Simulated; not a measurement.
## Notes on Sc₂Ni₂Sn

```xyz
10
Lattice="7.1756 0.0000 0.0000 0.0000 7.1756 0.0000 0.0000 0.0000 3.4195" Properties=species:S:1:pos:R:3 pbc="T T T"
Sc    1.1847    4.7725    1.7097
Sc    2.4031    1.1847    1.7097
Sc    5.9909    2.4031    1.7097
Sc    4.7725    5.9909    1.7097
Sn    0.0000    0.0000    0.0000
Sn    3.5878    3.5878    0.0000
Ni    2.7023    6.2901    0.0000
Ni    0.8855    2.7023    0.0000
Ni    4.4733    0.8855    0.0000
Ni    6.2901    4.4733    0.0000
```

Method: PBE, no spin polarisation; PAW, plane waves to 420 eV, 4×4×8 Γ-centred mesh, cold occupations (width 0.0286 eV), atoms fixed.

(1) How is the charge shared?

(2) Describe some of the short contacts.

(3) What does the stress say?

(4) Where is the largest force?

(5) What happens at the Fermi level?

(6) Is it stable against the elements?

Origin: a database entry at a rescaled volume. Caveats: no spin polarisation, so a magnetic state may lie lower.

## Answers

(1) Bader charges in e: Sc +1.43, Ni -1.10, Sn -0.66. In the mean Sc gives up most and Ni takes most.

(2) Ni–Ni at 2.50 Å: least valence density 0.33 e/Å³ and ELF 0.29 there. Sc–Ni at 2.70 Å: least valence density 0.22 e/Å³ and ELF 0.18 there. Sn–Ni at 2.84 Å: least valence density 0.25 e/Å³ and ELF 0.36 there. These are pseudo-fields; inside the PAW spheres they differ from the all-electron ones.

(3) The pressure is -2.2 GPa (compression positive), so with the atoms held at these fractions the cell would first shrink.

(4) The largest is on Sc1 (and as large on other atoms): 0.22 eV/Å, components (0.16, 0.16, 0.00). It makes 128° with the line to a nearest neighbour, Ni10 at 2.70 Å.

(5) It is a metal, with about 7 states/eV a cell as the mean within 0.25 eV of the Fermi level, mostly Sc d (45 %) and Ni d (23 %).

(6) -0.61 eV an atom against the elements' usual phases (free molecules for gases, crystals otherwise, with no correction for O₂ or N₂), so it is bound against them; other compounds may still compete. Relaxing would lower it.

Cost: the run behind this (10 atoms in its input) took 2.1 min of wall time on one thread (processor not recorded). The program was a development build.
